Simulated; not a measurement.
# How hard is it to compress?

Screening note. Bulk modulus and its pressure derivative give the pressure that a small compression needs; a soft, simple solid makes a sensitive pressure gauge, a stiff one a good anvil or seat.

The reference row is MgO. Hydrostatic compression by 2 % of the volume (V₀/V = 1.0204), no change of phase.

**Data**

Computed with a plane-wave PAW program. B₀, B₀′: r²SCAN, Birch–Murnaghan fit of energy against volume; volume per atom: r²SCAN, relaxed cell.

Definitions used: linear estimate = B₀ × compression; P = (B₀/B₀′)[(V₀/V)^B₀′ − 1]; modulus under load = B₀ + B₀′P; relative pressure = P/P_ref.

```tsv
crystal	B₀ (GPa)	B₀′	V (Å³/atom)	linear estimate (GPa)	Murnaghan pressure (GPa)	modulus there (GPa)	pressure (relative)
Mg2Si (Fm-3m)	58.1	4.0	21.22	1.2	1.222	63.0	0.35
FeS2 (Pa-3)	155	4.9	13.14	3.1	3.290	171	0.94
YSi (Cmcm, oS8)	92.9	4.1	21.73	1.9	1.956	101	0.56
MgO (rock salt), reference	167	4.1	9.29	3.3	3.516	181	1.00
```

Runs started from generated or typed cells of the structure named: Mg2Si; MgO. No claim is made that these are known or stable phases: YSi (Cmcm, oS8). Run without spin polarisation: FeS2. Spin–orbit coupling is left out unless named.

**Worked example**

Arithmetic for Mg2Si:

linear estimate: 58.1 × 2/100 = 1.2 GPa; P = (58.1/4.0) × (1.0204^4.0 − 1) = 1.222 GPa; modulus there: 58.1 + 4.0 × 1.222 = 63.0 GPa; relative pressure: 1.222/3.516 = 0.35.

**Result**

Ranking by relative pressure, highest first: MgO (1.00 ± 0.050) ≈ FeS2 (0.94 ± 0.047), YSi (Cmcm, oS8) (0.56 ± 0.028), Mg2Si (0.35 ± 0.017). The ± follows from allowances picked for this note (B₀ 5 %, B₀′ 0.4), carried to first order and added in quadrature, each row's own inputs moving alone; ≈ joins neighbours closer than their two ± added in quadrature.

**Caveats**

B₀′ is the least certain number of such a fit, often by half a unit. Where several phases of a formula are at hand, those over 0.1 eV/atom above the lowest were not drawn (by r²SCAN where it compared them, else by the largest value; a layered or molecular lowest phase counts only with a dispersion term); other phases could lie lower still. Rows were sampled with a lean to familiar crystals, related or not, whatever their agreement with measurement; tables with many equal figures were not kept. Limits of the draw: no layered crystals, B₀′ of 2 to 8; no unfamiliar magnets, and cubic perovskites only if shown or known to be stable. As a rule kept out of such tables: 4f compounds, open-shell compounds run without a Hubbard term, cells found unstable in the tests at hand, cells close to a higher symmetry, and runs set to a pressure or over 12 % in volume from the crystal's fullest run.
